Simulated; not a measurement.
Consider the following.

LaGa2 (space group P6/mmm)

```
CELL_PARAMETERS angstrom
      4.33246     0.00000     0.00000
     -2.16623     3.75202     0.00000
      0.00000     0.00000     4.45995
ATOMIC_POSITIONS crystal
  La 0.00000 0.00000 0.00000
  Ga 0.33333 0.66667 0.50000
  Ga 0.66667 0.33333 0.50000
```

E(V) scan at fixed shape, V₀ the volume above. Symmetry pins the atoms to their sites.

All values below come from PBE (plane waves to 420 eV, PAW, scalar-relativistic). k mesh 12×12×11 (Γ-centred), Fermi-Dirac smearing 0.05 eV. The energy includes the smearing's −TS. Compression counts positive. With the shape held, the modulus is that of even scaling; a crystal free to change shape is softer. LaGa2 is run without spin polarisation. LaGa2 was relaxed with its symmetry unable to fall. ΔE is measured from the relaxed starting cell.

The scan covers V/V₀ from 0.840 to 1.160 in 11 points.

Problem. What is the fitted pressure derivative B₀′?

Solution. 4.4.

Problem. What bulk modulus at fixed cell shape B₀ follows from a third-order Birch-Murnaghan fit?

Solution. 66.7 GPa.

(Under strain, the slope of the energy per volume gives the stress and its curvature an elastic modulus.)
